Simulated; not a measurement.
NbO in space group Pm-3m (No. 221; Nb on 3c, O on 3d), the unnamed program at the PBE level (PAW), all energies at zero smearing, with the estimated change up to a 700 eV cutoff added, with one set of potentials and settings (totals compare only within such a set). Cell of 6 atoms (3 Nb, 3 O): -15363.967 eV.

```json
[
 {"element": "Nb", "reference phase": "Im-3m, 1 atoms in the cell", "E (eV/atom)": "-4552.3152"},
 {"element": "O", "reference phase": "C2/m, 4 atoms in the cell, spin-polarised", "E (eV/atom)": "-565.0042"}
]
```

Formation energy per atom, worked out: (-15363.967 − 3×(-4552.3152) − 3×(-565.0042))/6 = -2.001 eV/atom (-193 kJ per mol of atoms), at 0 K, without zero-point energy or fitted corrections.

The workflow started from a Materials Project entry (that database holds measured and hypothetical structures alike); the Crystallography Open Database files this formula in space group No. 221, but the cells were not matched. Whether it is the stable phase at ambient conditions was not checked. The cell was relaxed with PBE under the symmetry of its start; whether a distortion lowers the energy is not shown. No spin polarisation was allowed. The references are the lowest solids computed at this level, not always the standard phases (solids in place of the gases).

Potentials: the earlier of the program's two PAW sets.
